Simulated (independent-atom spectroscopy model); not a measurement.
# LaAlH₆: neutron scattering length density

Material: LaAlH₆, density 3.703 g/cm³ (from a DFT-relaxed cell). Calculated from tabulated bound coherent scattering lengths (real part) and cross sections, with absorption scaled as 1/v; nuclear scattering only.

Input settings:

```yaml
task: "neutron"
elements: ["La", "Al", "H"]
counts: [1, 1, 6]
density: 3.703   # g/cm^3
wavelength: 0.5   # A
hydrogen: "deuterium"
```

Wavelength 0.5 Å, hydrogen as deuterium at the same cell volume (the density given is that of the natural compound).

```
Scattering length density                                : 6.71 × 10⁻⁶ Å⁻²
Critical q                                               : 0.0184 Å⁻¹
Absorption coefficient                                   : 0.0332 cm⁻¹
Incoherent coefficient                                   : 0.174 cm⁻¹
N × coherent cross section (no crystal structure)        : 0.565 cm⁻¹
1/e length, absorption and incoherent                    : 48.2 mm
X-ray scattering length density at Cu Kα (rₑNΣf₁, Henke) : 27.4 × 10⁻⁶ Å⁻²
```
